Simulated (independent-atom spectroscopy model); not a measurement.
## X-ray fluorescence of KSrSmWO₆

Material: KSrSmWO₆, density 6.036 g/cm³ (from a DFT-relaxed cell). Calculated with the Sherman equation for a thick sample under monochromatic light: primary fluorescence only, ideal detector. Only a fixed set of main lines is modelled (Kα, Kβ; from Sc Lℓ, Lη, Lα, Lβ1-4,6,15, Lγ1-3; from Gd Mα and Mβ, which are rough), and Siegbahn partners within 80 eV are merged at their weighted mean. Lines under 1 keV or 0.3 % are left out.

Conditions: 59.54 keV photons, incidence 60°, take-off 40° from the surface.

```tsv
energy (keV)	assignment	relative intensity	depth (μm)
5.633	Sm Lα1,2	0.58	3.7
6.206	Sm Lβ1	0.40	4.8
8.391	W Lα1,2	0.41	5.7
9.672	W Lβ1	0.41	8.2
14.142	Sr Kα1,2	2.5	12
15.832	Sr Kβ1,3	0.51	16
39.522	Sm Kα2	53.8	99
40.118	Sm Kα1	100.0	100
45.294	Sm Kβ3	12.7	120
45.414	Sm Kβ1	24.7	120
46.581	Sm Kβ2	8.7	130
```

The depth is the 1/e sampling depth of each line in this geometry.

No peak is listed for K, O: its lines are not excited, lie outside the range or fall under the cut.
